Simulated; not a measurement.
Nb₂NTe₂:
```xyz
5
Lattice="3.4266 0.0000 0.0000 -1.7133 2.9675 0.0000 0.0000 0.0000 39.0000" Properties=species:S:1:pos:R:3 pbc="T T F"
Te     0.0000     1.9783    16.3860
Nb     1.7133     0.9892    18.4504
N      0.0000     0.0000    19.5000
Nb     0.0000     1.9783    20.5496
Te     1.7133     0.9892    22.6140
```
Free-standing layer in the xy plane with vacuum along z and no interaction between images.

Relaxed with PBE.

Task: All from DFT-PBE with PAW potentials, unless another level is named. Give the dynamical stability at Γ.

Result: no clearly imaginary mode.

Task: And the highest zone-centre frequency?

Result: 474 cm⁻¹.

Space group P-3m1 (M2XT2 MXene (fcc sites)-type). The layer was typed in or built on a layer type; whether it exists free-standing was not checked. The cell was relaxed with PBE under the symmetry of its start. The workflow began spin-polarised and lost its moments. As this level gives no gap, phonon frequencies hold no LO–TO term and depend on the k-mesh and smearing (Fermi–Dirac, 0.1 eV here). Scalar-relativistic: spin–orbit coupling is off unless named, which matters more the heavier the elements.

Potentials: the later of the program's two PAW sets.
